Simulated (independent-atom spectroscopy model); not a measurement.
Calculated: angle-resolved photoelectron peak ratio of a uniform film on a substrate, with effective attenuation lengths from TPP-2M inelastic mean free paths (nominal band gaps) corrected for elastic scattering by the single-scattering albedo, Dirac-Hartree-Slater cross sections, magic-angle geometry in the dipole approximation. Angles are from the surface normal. Film ZrO₂ (5 g/cm³) on SiO₂ (2.2 g/cm³), photon energy 5414.7 eV, peaks Zr 2p3/2 (film) and Si 1s (substrate).

Attenuation lengths: 4.69 nm for the film peak in the film, 5.18 nm for the substrate peak in the film and 8.08 nm in the substrate.

Q: The model is R = R∞·[1 − exp(−d/(L_f cos θ))]/exp(−d/(L_s cos θ)), with L_f and L_s the lengths of the film and substrate peaks in the film, and R∞ = 1.701 the ratio of the two bulk signals. How thick is the film?

```
emission angle (°)  film/substrate ratio
                 0                 0.379
                10                 0.385
                20                 0.406
                30                 0.444
                40                 0.508
                45                 0.556
                50                 0.619
                55                 0.706
```

A: d = 0.96 nm. At normal emission 1 − exp(−d/L_f) = 0.185 and exp(−d/L_s) = 0.831, which gives R ≈ 0.379.
